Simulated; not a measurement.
Phonons of AcI2 (fluorite structure)

The computed numbers are results of PBEsol, scalar-relativistic (no spin polarisation) in a plane-wave PAW code at 600 eV, Gaussian smearing of 0.15 eV. The datasets are the program's generated set soft_2.

```
CELL_PARAMETERS angstrom
0.00000 3.93050 3.93050
3.93050 0.00000 3.93050
3.93050 3.93050 0.00000
ATOMIC_POSITIONS crystal
Ac 0.00000 0.00000 0.00000
I 0.25000 0.25000 0.25000
I 0.75000 0.75000 0.75000
```

The cell came from substitution into a structure type; whether the compound takes it is for experiment to say.

Force constants come from finite displacements in a 2×2×2 supercell (the unit cell's 8×8×8 k-mesh, folded to it); the long-range dipole term is not included. Masses typed (u): Ac 227.0. Points in reciprocal vectors of this cell: Γ = (0.000, 0.000, 0.000), X = (0.500, 0.000, 0.500), U = (0.625, 0.250, 0.625), K = (0.375, 0.375, 0.750), L = (0.500, 0.500, 0.500), W = (0.500, 0.250, 0.750).

Frequencies at the named points (cm⁻¹, imaginary ones negative):
```
point                        ω (cm⁻¹)
    Γ         0 0 0 95 95 95 97 97 97
    X  -36 -36 72 72 74 75 94 104 104
    U  -35 -27 43 73 73 88 89 103 103
    K  -35 -27 43 73 73 88 89 103 103
    L     -44 -7 -7 82 82 87 89 96 96
    W    -36 22 22 71 75 89 95 95 106
```

Task: Is the structure dynamically stable along this path, and where does the spectrum end?

Result: No: a branch is imaginary, down to 44i cm⁻¹ at L. The highest frequency is 106 cm⁻¹, at W. Points that don't fit the supercell are interpolated.

The crystal is a metal or nearly so; low and unstable modes depend on mesh and smearing.

Cost: 6.4 min on 4 threads of Intel(R) Xeon(R) Platinum 8375C CPU @ 2.90GHz (Ice Lake), on a shared host, peak memory 7.4 GiB.

These numbers lack spin–orbit coupling. Compounds of this kind are often insulators, so the metal found may come from the functional, which lacks a U or exact exchange, or from the structure.
